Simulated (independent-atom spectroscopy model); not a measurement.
**Microprobe k-ratios of DyN**

Material: DyN, density 9.935 g/cm³ (from a cell in the Crystallography Open Database). k-ratios are calculated against notional pure-element standards by Monte Carlo with 8000 tracks; absorption is included, secondary fluorescence is not, and H to Be give no line. Absorption of lines under 1 keV comes from tables that are poor there, so their k-ratios are uncertain by tens of per cent; lines near an edge of the matrix are ill-defined too.

Input settings:

```yaml
task: "epma"
elements: ["Dy", "N"]
counts: [1, 1]
density: 9.935   # g/cm^3
beam_energy: 15.0   # keV
take_off_angle: 40   # deg
```

Beam 15 keV at normal incidence, take-off angle 40°.

| line | mass share (%) | k-ratio | k / mass fraction | escaping fraction | mean depth (nm) |
| --- | --- | --- | --- | --- | --- |
| Dy Lα | 92.1 | 0.871 | 0.95 | 0.96 | 130 |
| N Kα | 7.9 | 0.0353 | 0.44 | 0.18 | 200 |

Run: 0.61 s of CPU time on 1 thread of Intel(R) Xeon(R) Processor @ 2.60GHz (shared host), peak memory 0.87 GiB. The time includes the standards where they had not yet been cached.
